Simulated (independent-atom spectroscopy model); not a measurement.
k-ratios are calculated against notional pure-element standards by Monte Carlo with 8000 tracks; absorption is included, secondary fluorescence is not, and H to Be give no line.

Problem. At 20 keV and take-off angle 52.5° a compound of density 5.749 g/cm³ gives the k-ratios La Lα 0.304, Yb Lα 0.372, S Kα 0.175. It holds only these elements. What is its simplest formula?

Solution. The composition follows by iterating the matrix correction: LaYbS₃, with mass fractions La 34.0 %, Yb 42.4 %, S 23.6 %. The matrix corrections, mass fraction over k-ratio, are La 1.12, Yb 1.14, S 1.35; the escaping fractions of the generated X-rays are La 0.87, Yb 0.94, S 0.56.

Run: 0.83 s of CPU time on 1 thread of Intel(R) Xeon(R) Processor @ 2.60GHz (shared host), peak memory 0.87 GiB. The time includes the standards where they had not yet been cached.
